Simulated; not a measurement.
How far is this RbZn2 from the hull?

Level of theory: DFT PBE, scalar-relativistic, plane waves, PAW. Settings: cutoff 420 eV, Γ-centred meshes spaced at most about 0.3 Å⁻¹, and about 0.25 Å⁻¹ or finer for metals (2π included), Gaussian smearing. No spin polarisation.

The zero of energy is the elements' standard structures at the same level; no fitted shifts are applied.

All energies are static (0 K, no zero-point motion).

The competitors are the elements and 1 reference phase of this chemical system (from databases or known types: RbZn13), relaxed at the same level; other known phases may be missing.

The candidate was reached from: CeSi2 type. Only a and b repeat, and vacuum parts the sheet from its images along c.

```cif
data_structure
_symmetry_space_group_name_H-M 'P 1'
_symmetry_Int_Tables_number 1
_cell_length_a 4.9151
_cell_length_b 4.9151
_cell_length_c 28.8271
_cell_angle_alpha 90.000
_cell_angle_beta 90.000
_cell_angle_gamma 90.000
_cell_volume 696.40
loop_
_atom_site_label
_atom_site_type_symbol
_atom_site_fract_x
_atom_site_fract_y
_atom_site_fract_z
_atom_site_occupancy
Rb1 Rb 0.00000 0.00000 0.29486 1
Zn1 Zn 0.50000 0.50000 0.24708 1
Zn2 Zn 0.50000 0.50000 0.34264 1
```

The lowest competing mixture at this composition:

```csv
phase,space group,source,share of atoms,ΔE_f (eV/atom)
Rb,-,element,0.2821,-0.0019
RbZn13,Fm-3c (No. 226),Materials Project,0.7179,-0.056
```

The lowest database cell of Rb (-0.0019) lies slightly below the reference, hence the non-zero entry.

Problem. What are the hull's energy here, the candidate's formation energy and its margin?

Solution. The hull lies at -0.041 eV/atom, the weighted sum of the last column. The candidate has 0.490 eV/atom, which is 0.53 eV/atom above it. The rivals are bulk phases, so the margin includes the cost of making a free sheet.
